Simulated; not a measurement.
Values for one crystal, relaxed and computed with HSE06 (plane waves, PAW); other levels are named.

Volume per atom: 28.48 Å³
Band gap: 0.40 eV (direct)
Valence-band maximum: at Γ
Conduction-band minimum: at Γ
Bulk modulus (Birch–Murnaghan fit): 57.7 GPa
Pressure derivative B′: 4.7

Which of these materials gives this?
(A) CdSe, rock salt
(B) SrCl2, fluorite
(C) BeS, wurtzite
(D) InAs, wurtzite

D, InAs, wurtzite

Space group P6_3mc (wurtzite). The cell is a constructed one: a structure type filled with these elements; the Crystallography Open Database copy checked does not list it. It is not the phase usual at ambient conditions (space group No. 216). The HSE06 relaxation kept the symmetry of its start; its stability against distortions is not shown here. The hybrid was solved on a coarse mesh, the path and, where they were found, the r²SCAN edge points; its band edges are the extreme levels among these. Spin–orbit coupling is left out wherever it is not named.

Potentials: the later of the program's two PAW sets.
